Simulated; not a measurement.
The relaxed structure here is a generated cell of W2C: the first start was made by placing the elements on the sites of a structure type, and the end was not matched to a known phase here, so it may be hypothetical.

One stationary structure of W₂C. Space group Pn-3m (No. 224), AFLOW prototype A2B_cP6_224_b_a (C3, as in Cu2O). The numbers are results of PBEsol (plane waves to 420 eV, PAW, scalar-relativistic), not measurements.

```cif
data_C2W4
_chemical_formula_sum 'W4 C2'
_space_group_name_H-M_alt 'Pn-3m :1'
_space_group_IT_number 224
_space_group_name_Hall 'P 4n 2 3 -1n'
_cell_length_a 4.45331
_cell_length_b 4.45331
_cell_length_c 4.45331
_cell_angle_alpha 90.000
_cell_angle_beta 90.000
_cell_angle_gamma 90.000
loop_
_atom_site_label
_atom_site_type_symbol
_atom_site_symmetry_multiplicity
_atom_site_Wyckoff_symbol
_atom_site_fract_x
_atom_site_fract_y
_atom_site_fract_z
_atom_site_occupancy
W1 W 4 c 0.75000 0.75000 0.75000 1
C1 C 2 a 0.00000 0.00000 0.00000 1
```

* **Volume per atom**: 14.72 Å³
* **Band gap**: zero (metallic)
* **Density of states at the Fermi level**: about 0.65 states/eV/atom (0.05 eV Fermi–Dirac broadening, 11×11×11 k-mesh)
* **Shortest distances**: C–W 1.93 Å; W–W 3.15 Å
* **k-mesh**: 11×11×11

Band energies at high-symmetry points (eV from the Fermi level; labels of this space group; no spin-orbit coupling), from −5 eV up to 1.6 eV:

| point | energies |
|---|---|
| Γ | -3.46 -3.46 -2.55 -2.55 -2.55 -0.84 -0.84 -0.84 1.14 1.14 1.51 1.51 |
| X | -4.94 -4.94 -3.59 -3.59 -1.89 -1.89 -0.99 -0.99 0.03 0.03 0.59 0.59 1.20 1.20 |
| M | -4.66 -4.66 -3.91 -3.91 -2.93 -2.93 -2.63 -2.63 -0.76 -0.76 -0.64 -0.64 0.05 0.05 1.32 1.32 |
| R | -3.69 -3.69 -3.69 -2.83 -2.83 -2.83 -1.38 -1.38 -0.59 -0.59 -0.59 |

No spin polarisation in the result.

The run could not lose the symmetry of its start, so the end can be a saddle point.

All atoms sit on sites fixed by symmetry, so only the cell could relax.
